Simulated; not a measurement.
## What a change of settings does to a run on Re

The geometry is COD entry 9008512, unchecked; take it as a test cell. The listed cell was then made from it by scaling, straining or moving an atom.

First run: DFT, LDA, PAW with the program's default frozen-core files, scalar-relativistic.

Command: `dft run input.yaml --threads 1 --pin off --max-ram 2048MiB --backend cpu --events-out ev --progress --plain --runs-dir out` The run took 37 s on 1 thread of Arm Neoverse V1, on a shared host, peak memory 0.41 GiB.

```yaml
crystal:
  lattice:
    - [2.7608, 0.0, 0.0]
    - [-1.3804, 2.3909229348, 0.0]
    - [0.0, 0.0, 4.4582]
  atoms:
    - { symbol: Re, position: [0.3172891933, 0.6622479367, 0.27095125] }
    - { symbol: Re, position: [0.6603296467, 0.3299207933, 0.75462655] }
kpoints:
  mp_grid: { grid: [9, 9, 5] }
scf:
  occupations: { method: fermi_dirac, width: 0.05 }
hamiltonian:
  xc: lda
  pseudopotentials: { kind: paw }
output:
  forces: true
  stress: true
  efg: { contact_densities: true }
relax:
  f_tol: 0.01
  max_steps: 80
  cell: {}
```

Result: converged; relaxed volume 14.333 Å³/atom; 38 SCF iterations in all.

Spin–orbit coupling is left out, though it moves levels of the heavy atoms by tenths of an eV or more.

The input is then changed:

```diff
@@ -14,4 +14,5 @@
   xc: lda
   pseudopotentials: { kind: paw }
+  hubbard: { sites: [{ species: Re, l: d, u_eff: 4.0 }], double_counting: fll }
 output:
   forces: true
@@ -22,3 +23,5 @@
   max_steps: 80
   cell: {}
+basis:
+  ecutwfc: "18.4 Ry"
```

Q: Predict the outcome of the changed run.

A: It converged; relaxed volume 14.570 Å³/atom; 105 SCF iterations in all.
